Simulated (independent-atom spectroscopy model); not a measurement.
Photoelectron survey of AuBr

Material: AuBr, density 8.261 g/cm³ (from a cell in the Crystallography Open Database). Peak areas are calculated for a homogeneous solid (computed cross sections, dipole angular factors, TPP-2M paths, tabulated binding energies of the elements, no chemical shifts). The TPP-2M gap parameter is set to 0, which shortens the paths if the solid is an insulator. At this photon energy non-dipole terms are ignored and TPP-2M is extrapolated. Listed are full shells bound by more than 14 eV, with kinetic energy above 150 eV and area above 1 % of the strongest (a doublet is listed only if both partners pass the cuts on binding and kinetic energy, and then whole if its stronger partner passes 1 %); Auger lines and the 2s levels of N, O and F are left out, and shallow levels are bands in real solids.

Conditions: photon energy 2984.3 eV, 60° between source and analyser.

```
binding energy (eV)  assignment  relative intensity
               57.2    Au 5p3/2                 5.3
               69.0    Br 3d5/2                 2.2
               70.0    Br 3d3/2                 1.5
               74.2    Au 5p1/2                 2.6
               83.9    Au 4f7/2                14.2
               87.6    Au 4f5/2                11.3
              107.2       Au 5s                 2.5
              182.0    Br 3p3/2                 9.4
              189.0    Br 3p1/2                 5.0
              257.0       Br 3s                 6.4
              335.1    Au 4d5/2                40.0
              353.2    Au 4d3/2                28.6
              546.3    Au 4p3/2                26.6
              642.7    Au 4p1/2                11.8
              762.1       Au 4s                 9.2
             1550.0    Br 2p3/2                47.1
             1596.0    Br 2p1/2                24.4
             1782.0       Br 2s                19.1
             2206.0    Au 3d5/2               100.0
             2291.0    Au 3d3/2                65.0
```
